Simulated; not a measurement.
# Property card for two-dimensional VAs$_{4}$Si$_{2}$

VAs4Si2:
```xyz
7
Lattice="3.6425 0.0000 0.0000 -1.8213 3.1545 0.0000 0.0000 0.0000 46.0000" Properties=species:S:1:pos:R:3 pbc="T T F"
As     0.0000     2.1030    18.0967
Si     1.8213     1.0515    19.2040
As     1.8213     1.0515    21.5638
V      0.0000     0.0000    23.0000
As     1.8213     1.0515    24.4362
Si     1.8213     1.0515    26.7960
As     0.0000     2.1030    27.9033
```
The run is spin-polarised; directions of the spins, atom by atom: 0 0 0 ↑ 0 0 0.
The layer is periodic in x and y and isolated along z.

Method: PBE in a plane-wave PAW code. Lattice and atoms are relaxed at this level; other levels are named.

### Structure

```json
{
 "In-plane lattice": "a = 3.643 Å",
 "distance_between_the_outermost_nuclei": "9.81 Å"
}
```

### Electronic structure

```json
{
  "band_gap": "0.20 eV (direct)",
  "valence_band_maximum": "at K",
  "conduction_band_minimum": "at K",
  "Ionisation potential (Kohn–Sham)": "4.98 eV",
  "Electron affinity (Kohn–Sham)": "4.78 eV",
  "Electron effective mass, in the valley at K": "0.46 mₑ",
  "Hole effective mass, in the valley at K": "0.45 mₑ"
}
```

### Magnetism

```json
{
  "magnetic_order": "ferromagnetic",
  "net_moment": "0.14 μB per atom"
}
```

Space group P-6m2 (MA2Z4 (prismatic core, outer Z over the empty site)-type). The layer was typed in or built on a layer type; whether it exists free-standing was not checked. The cell was relaxed with PBE under the symmetry of its start; its stability against distortions is not shown here. Spin order of the final state: ferromagnetic, chosen from 2 collinear starts compared on coarse meshes (ties went to the first, and starts can fall back to one state), not a proven ground state. Scalar-relativistic: spin–orbit coupling is off unless named, which matters more the heavier the elements.

Potentials: the earlier of the program's two PAW sets.
